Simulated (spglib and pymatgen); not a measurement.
**Te2Pt structure problem**

An unreduced description of a crystal follows.

```
CELL_PARAMETERS angstrom
      0.00000     0.00000     5.47844
      6.07046    -3.50478    -5.47844
      4.04697     0.00000     0.00000
ATOMIC_POSITIONS crystal
  Pt 0.59507 0.26783 0.69976
  Te 0.01260 0.93450 0.69976
  Te 0.17755 0.60117 0.69976
```

Task: Determine the space group and list the independent atoms.

Result: Trigonal, point group -3m, Pearson symbol hP3; the primitive cell holds 3 atoms. Sites, in one of the equivalent choices of origin:

Space group P-3m1 (No. 164); a = 4.047 Å, b = 4.047 Å, c = 5.478 Å, α = 90.00°, β = 90.00°, γ = 120.00°

| atom | site | symmetry | x | y | z |
|---|---|---|---|---|---|
| Te | 2d | 3m. | 0.3333 | 0.6667 | 0.2491 |
| Pt | 1a | -3m. | 0.0000 | 0.0000 | 0.0000 |

Coordinates from mp-399 of the Materials Project (computed, not measured). Analysis: spglib and pymatgen, 0.01 Å.
